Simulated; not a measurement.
A starting guess for WSe2:

```xyz
6
Lattice="3.3594 0.0000 0.0000 -1.6797 2.9094 0.0000 0.0000 0.0000 13.0669" Properties=species:S:1:pos:R:3 pbc="T T T"
W      0.0000     1.9396     3.2667
W      1.6797     0.9698     9.8002
Se     0.0000     1.9396     8.1995
Se     1.6797     0.9698     1.6660
Se     1.6797     0.9698     4.8674
Se     0.0000     1.9396    11.4008
```

Q: What pressure and largest force component does DFT-PBE with PAW potentials find here?

A: 4.3 GPa and 1.09 eV/Å.

Q: Cell and atoms are relaxed under the start's symmetry. What changes?

A: The volume grows by 14.2 % and the energy changes by -36 meV/atom; space group P6_3/mmc. Structure at the end of this first relaxation, on a coarse k-mesh:
```xyz
6
Lattice="3.3207 0.0000 0.0000 -1.6603 2.8758 0.0000 0.0000 0.0000 15.2690" Properties=species:S:1:pos:R:3 pbc="T T T"
W      0.0000     1.9172     3.8172
W      1.6603     0.9586    11.4517
Se     0.0000     1.9172     9.7735
Se     1.6603     0.9586     2.1390
Se     1.6603     0.9586     5.4955
Se     0.0000     1.9172    13.1299
```

The cell was relaxed with PBE under the symmetry of its start. The run is not spin-polarised. A crystal of weakly bound layers computed without a dispersion correction: the cell and the soft elastic constants depend strongly on that. Scalar-relativistic: spin–orbit coupling is off unless named, which matters more the heavier the elements.

Potentials: the later of the program's two PAW sets.
